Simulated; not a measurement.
A starting guess for CeN:

```xyz
2
Lattice="0.0000 2.5055 2.5055 2.5055 0.0000 2.5055 2.5055 2.5055 0.0000" Properties=species:S:1:pos:R:3 pbc="T T T"
Ce     0.0000     0.0000     0.0000
N      2.5055     2.5055     2.5055
```
Starting moments (μB, in the order of the atoms Ce N): 1.0 0.0.

**Question.** What pressure does plane-wave PAW PBEsol find here?

**Answer.** -1.7 GPa.

**Question.** Cell and atoms are relaxed under the start's symmetry. What changes?

**Answer.** The volume shrinks by 1.0 % and the energy changes by -1 meV/atom; space group Fm-3m. Structure at the end of this first relaxation, on a coarse k-mesh:
```xyz
2
Lattice="0.0000 2.4968 2.4968 2.4968 0.0000 2.4968 2.4968 2.4968 0.0000" Properties=species:S:1:pos:R:3 pbc="T T T"
Ce     0.0000     0.0000     0.0000
N      2.4968     2.4968     2.4968
```

The workflow started from an entry of the Crystallography Open Database (COD). Whether it is the stable phase at ambient conditions was not checked. The cell was relaxed with PBEsol under the symmetry of its start; whether a distortion lowers the energy is not shown. The relaxation was spin-polarised and ended with a small moment of 0.35 μB per cell; other magnetic states were not compared. The cell computed holds one magnetic atom, so no antiferromagnetic order was within reach. The 4f shell is in the valence. No Hubbard U is applied. Scalar-relativistic: spin–orbit coupling is off unless named, which matters more the heavier the elements.

Potentials: the later of the program's two PAW sets.
